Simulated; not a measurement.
## Y3Mg2Zr3: course of a relaxation

The calculation used DFT PBE, scalar-relativistic, plane waves, PAW. Run with 420 eV cutoff, 8×8×8 k-mesh, Gaussian smearing of 0.10 eV, no spin polarisation.

What was changed: 3 of 6 Zr sites taken by Y, cell and atoms relaxed.

Command:

```bash
dft run input.yaml --threads 1 --pin off --max-ram 2560MiB --backend cpu --events-out ev --progress --plain --runs-dir out
```

Input:

```yaml
crystal:
  lattice:
    - [-4.7071802048, 4.7071802048, 0.0]
    - [0.0, 4.7071802048, -4.7071802048]
    - [-4.7071802048, 0.0, -4.7071802048]
  atoms:
    - { symbol: Mg, position: [0.5, 0.5, 0.5] }
    - { symbol: Mg, position: [0.0, 0.0, 0.0] }
    - { symbol: "Y", position: [0.5, 0.0, 0.0] }
    - { symbol: Zr, position: [0.0, 0.5, 0.5] }
    - { symbol: "Y", position: [0.5, 0.5, 0.0] }
    - { symbol: "Y", position: [0.0, 0.0, 0.5] }
    - { symbol: Zr, position: [0.5, 0.0, 0.5] }
    - { symbol: Zr, position: [0.0, 0.5, 0.0] }
basis:
  ecutwfc: 420
kpoints:
  mp_grid: { grid: [8, 8, 8] }
hamiltonian:
  xc: pbe
scf:
  occupations: { method: gaussian, width: 0.1 }
output:
  forces: true
  stress: true
  eigenvalues: true
  write_density: true
  write_potential: true
  elf: true
  volumetric_format: npy
relax:
  adjacent_minimum: "off"
  f_tol: 0.015
  max_steps: 60
  cell: { stress_tol: 0.15 }
```

F is the free energy. Steps run on the plane waves of an earlier cell, but the last one, and at times one on the way, on a freshly chosen basis, so a repeated geometry can differ a little in energy.

Steps:

| step | F − F(1) (eV) | largest force component (eV/Å) | V (Å³/atom) | P (GPa) |
| --- | --- | --- | --- | --- |
| 1 | 0.0000 | 0.000 | 26.075 | -0.86 |
| 2 | -0.0183 | 0.000 | 25.475 | 0.45 |
| 3 | -0.0207 | 0.000 | 25.668 | 0.04 |
| 4 | -0.0205 | 0.000 | 25.668 | 0.04 |

Relaxed structure:

```cif
data_structure
_symmetry_space_group_name_H-M 'P 1'
_symmetry_Int_Tables_number 1
_cell_length_a 6.6319
_cell_length_b 6.6608
_cell_length_c 6.5756
_cell_angle_alpha 60.133
_cell_angle_beta 60.571
_cell_angle_gamma 59.296
_cell_volume 205.34
loop_
_atom_site_label
_atom_site_type_symbol
_atom_site_fract_x
_atom_site_fract_y
_atom_site_fract_z
_atom_site_occupancy
Mg1 Mg 0.50000 0.50000 0.50000 1
Mg2 Mg 0.00000 0.00000 0.00000 1
Y1 Y 0.50000 0.00000 0.00000 1
Zr1 Zr 0.00000 0.50000 0.50000 1
Y2 Y 0.50000 0.50000 0.00000 1
Y3 Y 0.00000 0.00000 0.50000 1
Zr2 Zr 0.50000 0.00000 0.50000 1
Zr3 Zr 0.00000 0.50000 0.00000 1
```

It takes space group Fmmm (No. 69, orthorhombic). Conventional cell: a = 9.258 Å, b = 9.341 Å, c = 9.499 Å, α = 90.00°, β = 90.00°, γ = 90.00°. Mg (site symmetry 2/m) is surrounded by 6 Y at 3.29 to 3.32 Å and 6 Zr at 3.32 to 3.33 Å. Y (site symmetry mmm) has 4 Zr at 3.29 Å and 4 Mg at 3.32 Å and 4 Y at 3.33 Å as nearest neighbours. Zr (site symmetry mmm) has 4 Zr at 3.29 Å and 4 Mg at 3.32 Å and 4 Y at 3.33 Å as nearest neighbours. Around Y (site symmetry 2/m) lie 4 Mg at 3.29 Å and 6 Zr at 3.32 to 3.33 Å and 2 Y at 3.33 Å. Around Zr (site symmetry 2/m) lie 6 Y at 3.29 to 3.32 Å and 2 Zr at 3.29 Å and 4 Mg at 3.33 Å.

The run converged. The run took 3.5 min on 1 thread of Arm Neoverse V2 (shared host), peak memory 0.97 GiB.